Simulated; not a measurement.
Al2CdS4:
```yaml
crystal:
  lattice:
    - [-2.79837, 2.79837, 5.08285]
    - [2.79837, -2.79837, 5.08285]
    - [2.79837, 2.79837, -5.08285]
  atoms:
    - { symbol: Al, position: [0.75000, 0.25000, 0.50000] }
    - { symbol: Al, position: [0.50000, 0.50000, 0.00000] }
    - { symbol: Cd, position: [0.00000, 0.00000, 0.00000] }
    - { symbol: S, position: [0.60218, 0.14586, 0.01587] }
    - { symbol: S, position: [0.85414, 0.87001, 0.45632] }
    - { symbol: S, position: [0.12999, 0.58631, 0.98413] }
    - { symbol: S, position: [0.41369, 0.39782, 0.54368] }
```

Relaxed with r²SCAN. Special points in fractions of this cell's reciprocal vectors: Γ (0.000, 0.000, 0.000); X (0.000, 0.000, 0.500); P (0.250, 0.250, 0.250); N (0.000, 0.500, 0.000); M (0.500, 0.500, -0.500); S (0.326, 0.674, -0.326); S0 (-0.326, 0.326, 0.326); R (-0.152, 0.152, 0.500); G (0.500, 0.500, -0.152).

List the band energies nearest the valence-band maximum at these points for DFT-r²SCAN with PAW potentials.

In eV from the valence-band maximum; about four levels below and three above (degenerate sets whole), none deeper than 8.9 eV; points with the same levels are listed once.

```
k                          below           above
-  -----------------------------  --------------
Γ  -1.19 -1.19 -0.14 -0.14 -0.09  3.36 3.93 5.36
X        -0.67 -0.31 -0.27 -0.02  4.00 5.28 5.50
P        -0.70 -0.52 -0.32 -0.14  4.27 5.30 5.42
N        -0.92 -0.83 -0.46 -0.11  5.07 5.68 5.83
M        -1.17 -1.15 -0.40 -0.40  4.25 4.25 4.38
S        -1.16 -0.89 -0.36 -0.05  4.67 5.05 5.25
R        -0.75 -0.39 -0.35 -0.13  4.28 5.38 5.79
```

Space group I-4. The workflow started from a Materials Project entry (that database holds measured and hypothetical structures alike); the Crystallography Open Database files this formula in space group No. 82, but the cells were not matched. Whether it is the stable phase at ambient conditions was not checked. Symmetry was held in the r²SCAN relaxation; whether a distortion lowers the energy is not shown. Scalar-relativistic: spin–orbit coupling is off unless named, which matters more the heavier the elements.

Potentials: the later of the program's two PAW sets.
